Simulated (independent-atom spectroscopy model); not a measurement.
DyB₂Rh₃: neutron scattering length density

Material: DyB₂Rh₃, density 10.432 g/cm³ (from a DFT-relaxed cell). Computed from tabulated neutron scattering lengths and cross sections; absorption goes as the wavelength, and magnetic scattering is left out. The compound holds a resonant absorber, so the scattering length and the 1/v rule are uncertain.

Wavelength 2.5 Å.

```
Scattering length density                                : 5.76 × 10⁻⁶ Å⁻²
Absorption coefficient                                   : 52.5 cm⁻¹
Incoherent coefficient                                   : 0.748 cm⁻¹
N × coherent cross section (no crystal structure)        : 0.714 cm⁻¹
1/e length, absorption and incoherent                    : 0.188 mm
X-ray scattering length density at Cu Kα (rₑNΣf₁, Henke) : 72.4 × 10⁻⁶ Å⁻²
```
